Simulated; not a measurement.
Al2Ru in space group Fddd (No. 70; Al on 16f, Ru on 8b) at seven volumes, r²SCAN (plane waves, PAW), shape and atoms relaxed at each. One row is withheld. The gaps are read on an 8×8×8 k-mesh, which misses the conduction-band minimum: at zero pressure the band path gives 0.17 eV, against 0.20 eV on the mesh.

```csv
V (Å³/atom),P (GPa),gap on the k-mesh (eV)
12.506,21.15,0.24
12.918,12.95,0.23
13.330,?,?
13.743,0.00,0.20
14.155,-5.07,0.18
14.567,-9.39,0.17
14.980,-13.05,0.15
```

**Question.** Fit the shown pressures and predict the withheld one.

**Answer.** Third-order Birch–Murnaghan: P = (3/2)B₀(x^(7/2) − x^(5/2))[1 + (3/4)(B′ − 4)(x − 1)] with x = (V₀/V)^(2/3). Least squares on the six rows gives V₀ = 13.743 Å³/atom, B₀ = 182.7 GPa, B′ = 4.35. At V = 13.330, x = 1.0205 and P = 5.96 GPa. The run itself gave 5.96 GPa.

**Question.** Do the same for the gap.

**Answer.** A parabola in y = ln(V/V₀) gives E_g = 0.20 + (-0.5)y + (-1)y² eV; at y = -0.0305 that is 0.21 eV. The run gave 0.21 eV.

The workflow started from a Materials Project entry (that database holds measured and hypothetical structures alike); the Crystallography Open Database copy checked does not list it. Its standing as an ambient phase is unchecked. The cell was relaxed with r²SCAN under the symmetry of its start; its stability against distortions is not shown here. No spin polarisation was allowed. Spin–orbit coupling is left out wherever it is not named.

Potentials: the later of the program's two PAW sets.
